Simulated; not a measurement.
MgH₂O₂ in space group P-3m1 (No. 164; Mg on 1a, O on 2d, H on 2d) at seven volumes, plane-wave PAW PBE, shape and atoms relaxed at each. One row is withheld.

| V (Å³/atom) | P (GPa) | gap on the k-mesh (eV) |
|---|---|---|
| 7.744 | 4.52 | 4.66 |
| 7.999 | 2.56 | 4.48 |
| 8.254 | 1.10 | 4.31 |
| 8.509 | 0.02 | 4.15 |
| 8.765 | -0.70 | 4.00 |
| 9.020 | ? | ? |
| 9.275 | -1.23 | 3.72 |

Fit the shown pressures and predict the withheld one.

P = (3/2)B₀(x^(7/2) − x^(5/2))[1 + (3/4)(B′ − 4)(x − 1)] with x = (V₀/V)^(2/3). Least squares on the six rows gives V₀ = 8.521 Å³/atom, B₀ = 27.5 GPa, B′ = 12.74. At V = 9.020, x = 0.9628 and P = -1.06 GPa. The run itself gave -1.10 GPa.

Do the same for the gap.

A parabola in y = ln(V/V₀) gives E_g = 4.14 + (-5.2)y + (2)y² eV; at y = 0.0569 that is 3.86 eV. The run gave 3.86 eV.

The workflow started from an entry of the Crystallography Open Database (COD), which files this formula under 2 space groups. Whether it is the stable phase at ambient conditions was not checked. Symmetry was held in the PBE relaxation; its stability against distortions is not shown here. A crystal of weakly bound layers computed without a dispersion correction: the cell and the soft elastic constants depend strongly on that.

Potentials: the later of the program's two PAW sets.
